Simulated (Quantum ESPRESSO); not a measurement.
TeO3: field gradients at the nuclei

```
O3Te
1.0
    2.46394     1.42255     4.35256
   -2.46394     1.42255     4.35256
    0.00000    -2.84511     4.35256
Te O
2 6
Direct
  0.50000   0.50000   0.50000
  0.00000   0.00000   0.00000
  0.38656   0.11345   0.75000
  0.61345   0.88655   0.25000
  0.75000   0.38656   0.11345
  0.25000   0.61345   0.88655
  0.11345   0.75000   0.38655
  0.88655   0.25000   0.61344
```
Geometry: a computed entry of the Materials Project; it was not checked against measured cells. It is TeO3 in R-3c; whether this form has been observed was not checked. Stability against distortions was not tested. Forces on the atoms reach 1.29 eV/Å at this level.

Principal values are ordered |Vxx| ≤ |Vyy| ≤ |Vzz|, η = (Vxx − Vyy)/Vzz, and C_Q = eQVzz/h is given by its size. Cores are frozen. Against all-electron runs on small test molecules, this scheme's |Vzz| missed by −2 to +6 % on O. Te had no test against all-electron runs. Spin–orbit coupling is left out, a limit on Te.

Quadrupole moments taken as inputs (sizes, barn, from the tables of PySCF and pymatgen): ¹⁷O 0.0256.

Task: What do the calculations give at each independent site (field gradients by the PAW reconstruction of the field gradient on a scalar-relativistic PBE ground state (a modified build of Quantum ESPRESSO, JTH datasets), 22.5 Ha, k-mesh 6×6×6 through Γ)?

Result: 
```csv
site,site symmetry,Vzz (a.u.),η_Q,∣C_Q∣ (MHz)
"Te (atoms 1, 2)",-3,-0.190,0.00,–
"O (atoms 3, 4, 5, 6, 7, 8)",2,1.766,0.58,10.6 (¹⁷O)
```
